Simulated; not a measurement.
Input:

Input:
```yaml
crystal:
  lattice:
    - [4.250541385, 0.0, 0.0]
    - [0.0, 5.4446803351, 0.0]
    - [0.0, 0.0, 4.7780322358]
  atoms:
    - { symbol: Cu, position: [0.5, 0.0, 0.2973736935] }
    - { symbol: Cu, position: [0.0, 0.5, 0.7026263065] }
    - { symbol: Cu, position: [0.0, 0.7532931766, 0.1544863652] }
    - { symbol: Cu, position: [0.0, 0.2467068234, 0.1544863652] }
    - { symbol: Cu, position: [0.5, 0.7467068234, 0.8455136348] }
    - { symbol: Cu, position: [0.5, 0.2532931766, 0.8455136348] }
    - { symbol: Sn, position: [0.5, 0.5, 0.3447209976] }
    - { symbol: Sn, position: [0.0, 0.0, 0.6552790024] }
kpoints:
  mp_grid: { grid: [10, 8, 9] }
  band_path:
    path:
      - [[0.0, 0.0, 0.0], [0.5, 0.0, 0.0], [0.5, 0.5, 0.0], [0.0, 0.5, 0.0], [0.0, 0.0, 0.0], [0.0, 0.0, 0.5], [0.5, 0.0, 0.5], [0.5, 0.5, 0.5], [0.0, 0.5, 0.5], [0.0, 0.0, 0.5]]  # Γ-X-S-Y-Γ-Z-U-R-T-Z
      - [[0.5, 0.0, 0.0], [0.5, 0.0, 0.5]]  # X-U
      - [[0.0, 0.5, 0.0], [0.0, 0.5, 0.5]]  # Y-T
      - [[0.5, 0.5, 0.0], [0.5, 0.5, 0.5]]  # S-R
    npoints: 9
basis: { xc_grid: 2 }
hamiltonian:
  xc: pbesol
  pseudopotentials: { kind: paw }
scf:
  n_extra_bands: 16
  convergence: { dr2_threshold: 0.0000000001 }
  occupations: { method: gaussian, width: 0.1 }
checkpoint: { write: metal.run }
output:
  forces: true
  stress: true
  eigenvalues: true
  cutoff_correction: 700 eV
  dos:
    e_range: [-15.0, 12.0]
    de: 0.05
    nscf_kmesh: { grid: [15, 12, 13] }
    projected: { site_lists: { cell: [Cu, Sn] } }
```

Output (shortened):

```
Pseudopotential: Cu, paw, valence charge 19
Pseudopotential: Sn, paw, valence charge 14
Functional definition: PBEsol
Crystal: 8 atoms, lattice volume = 110.577 Å³
Basis set: ecut = 420 eV, 2155 PW (Γ), exchange–correlation on 60×80×64 points (8 copies of the dense FFT grid, shifted against one another)
Bands: 87, of which v1, the nominal top of the filled ones, is band 71 counted from 1 (70 counted from 0)
Symmetry: 8 space group operations
Space group: Pmmn (ITA 59), of the structure as read, at distance tolerance 4.8e-5 Å
k-points: 150 of 720
SCF iter   1: F=—  HF=-51432.329138 eV  |F-HF|=—  |Δ(HF+E_count)|=         —  Δρ=1.60e-2  dr2=1.55e-1  ethr=1.77e-3  ⟨swp⟩=5.1  Hψ=46277  notcnv=0  defer=661
preconditioner: auto → Kerker (q_TF=auto, 2.844 Å⁻¹)
SCF iter   2: F=—  HF=-51432.297932 eV  |F-HF|=—  |Δ(HF+E_count)|=   3.12e-2  Δρ=2.21e-3  dr2=3.99e-3  ethr=1.09e-4  ⟨swp⟩=2.0  Hψ=20849  notcnv=0  defer=1394
SCF iter   3: F=—  HF=-51432.296061 eV  |F-HF|=—  |Δ(HF+E_count)|=   1.87e-3  Δρ=2.01e-3  dr2=3.65e-3  ethr=2.81e-6  ⟨swp⟩=2.7  Hψ=22100  notcnv=0  defer=1394
SCF iter   4: F=—  HF=-51432.294956 eV  |F-HF|=—  |Δ(HF+E_count)|=   1.11e-3  Δρ=2.63e-4  dr2=1.51e-4  ethr=2.57e-6  ⟨swp⟩=2.5  Hψ=17495  notcnv=0  defer=1394
SCF iter   5: F=—  HF=-51432.295008 eV  |F-HF|=—  |Δ(HF+E_count)|=   5.29e-5  Δρ=1.17e-4  dr2=2.93e-5  ethr=1.07e-7  ⟨swp⟩=2.0  Hψ=16895  notcnv=0  defer=1394
SCF iter   6: F=—  HF=-51432.295001 eV  |F-HF|=—  |Δ(HF+E_count)|=   7.73e-6  Δρ=7.21e-5  dr2=5.33e-6  ethr=2.06e-8  ⟨swp⟩=2.1  Hψ=18635  notcnv=0  defer=1394
SCF iter   7: F=—  HF=-51432.295000 eV  |F-HF|=—  |Δ(HF+E_count)|=   5.75e-7  Δρ=5.08e-5  dr2=2.04e-6  ethr=3.76e-9  ⟨swp⟩=2.0  Hψ=21006  notcnv=0  defer=1394
SCF iter   8: F=—  HF=-51432.295000 eV  |F-HF|=—  |Δ(HF+E_count)|=   4.83e-7  Δρ=9.99e-6  dr2=1.08e-7  ethr=1.44e-9  ⟨swp⟩=2.1  Hψ=19911  notcnv=0  defer=1394
SCF iter  12: F=-51432.295000 eV  HF=-51432.295000 eV  |F-HF|=2.18e-11  |Δ(HF+E_count)|=  4.37e-11  Δρ=1.38e-7  dr2=1.90e-11  ethr=1.00e-12  ⟨swp⟩=4.0  Hψ=40225  notcnv=0
SCF 1 converged in 12 iterations: F = -51432.295000 eV  dr2 = 1.90e-11
NSCF: frozen V_eff on 112 k-points
NSCF: frozen V_eff on 392 k-points
SCF converged after 12 iterations
Free energy (F): -51432.295000 eV
Harris-Foulkes:  -51432.295000 eV  (|F-HF|=2.18e-11)
Internal energy: -51432.283096 eV  (E = F + TS)
E sigma→0 (E₀):  -51432.289048 eV
Entropy (-TS):   -0.011903 eV (-1.488 meV/atom)
Estimated correction to a cutoff of 700 eV: -0.021170 eV
Fermi energy:    16.568874 eV
--- Per-component energies (eV) ---
  E_band       = -2225.043727
  E_kinetic    = 2183.121695
  E_local      = -27335.735706  (includes V_loc(G=0)·N_el)
  E_nonlocal   = 2304.254447
  E_hartree    = 12475.739209
  E_xc         = -1293.251285
  E_vxc        = -887.706601  (∫ρ·V_xc dr)
  E_paw        = -17907.750835  (= ΣΔE_a)
  E_vpaw       = -3440.456935  (= ΣTr[D̂ρ^β])
  E_aug_tail   = 0.001476  (compensation charges beyond the density's cutoff)
  E_ewald      = -21860.468989
  E_core_change = 1.806893  (= ΣΔE_core)
  E_smearing   = -0.011903  (= −TS)
  E_closure    = 0.000000  (closes the sum)
  Σ components = -51432.295000   (vs F -51432.295000, Δ=0.00e0)
  [band-id]    e_kinetic+e_local+e_nonlocal+2·e_hartree+e_vxc+e_vpaw+e_augmentation_tail = -2225.043206   (vs E_band -2225.043727, Δ=5.21e-4)
--- Forces (eV/Å), atoms counted from 1 ---
  atom   1  Cu     0.00000000     0.00000000    -0.00015511
  atom   2  Cu     0.00000000     0.00000000     0.00015511
  atom   3  Cu     0.00000000     0.00062805    -0.00031002
  atom   4  Cu     0.00000000    -0.00062805    -0.00031002
  atom   5  Cu     0.00000000    -0.00062805     0.00031002
  atom   6  Cu     0.00000000     0.00062805     0.00031002
  atom   7  Sn     0.00000000     0.00000000     0.00002633
  atom   8  Sn     0.00000000     0.00000000    -0.00002633
  max |Σ_I F_I| component: 7.81e-18 eV/Å
--- Stress (GPa, compression-positive) ---
        0.004351       0.000000       0.000000
        0.000000      -0.003691       0.000000
        0.000000       0.000000       0.001033
  P = ⅓ Tr σ = 0.0006 GPa (0.006 kbar)
--- Band table (eV; the first three rows and the last of 150) ---
  k-point 0: bands = ["-96.0922", "-96.0900", "-96.0880", "-96.0861", "-96.0522", "-96.0518", "-53.6595", "-53.6501", "-53.6470", "-53.6406", "-53.6362", "-53.6319", "-53.6288", "-53.6184", "-53.6089", "-53.6057", "-53.6025", "-53.5966", "-53.5806", …
  k-point 1: bands = ["-96.0922", "-96.0899", "-96.0880", "-96.0861", "-96.0522", "-96.0518", "-53.6595", "-53.6501", "-53.6469", "-53.6407", "-53.6362", "-53.6322", "-53.6289", "-53.6184", "-53.6087", "-53.6055", "-53.6025", "-53.5966", "-53.5806", …
  k-point 2: bands = ["-96.0922", "-96.0899", "-96.0880", "-96.0861", "-96.0522", "-96.0518", "-53.6594", "-53.6501", "-53.6465", "-53.6409", "-53.6360", "-53.6329", "-53.6290", "-53.6184", "-53.6081", "-53.6052", "-53.6025", "-53.5967", "-53.5807", …
  k-point 149: bands = ["-96.0891", "-96.0891", "-96.0888", "-96.0888", "-96.0522", "-96.0522", "-53.6543", "-53.6543", "-53.6491", "-53.6491", "-53.6259", "-53.6259", "-53.6246", "-53.6246", "-53.6055", "-53.6055", "-53.5971", "-53.5971", "-53.5865", …
```

Cost: very roughly 3 core-minutes on shared cores.

The first step of the workflow began from a Materials Project structure, measured or hypothetical; the Crystallography Open Database files this formula in space group No. 59, but the cells were not matched. Its standing as an ambient phase is unchecked. The PBEsol relaxation kept the symmetry of its start; of distortions, only those at the zone centre were tested. The run is not spin-polarised. Spin–orbit coupling is left out wherever it is not named.

Potentials: the later of the program's two PAW sets.

The program is a plane-wave DFT code.
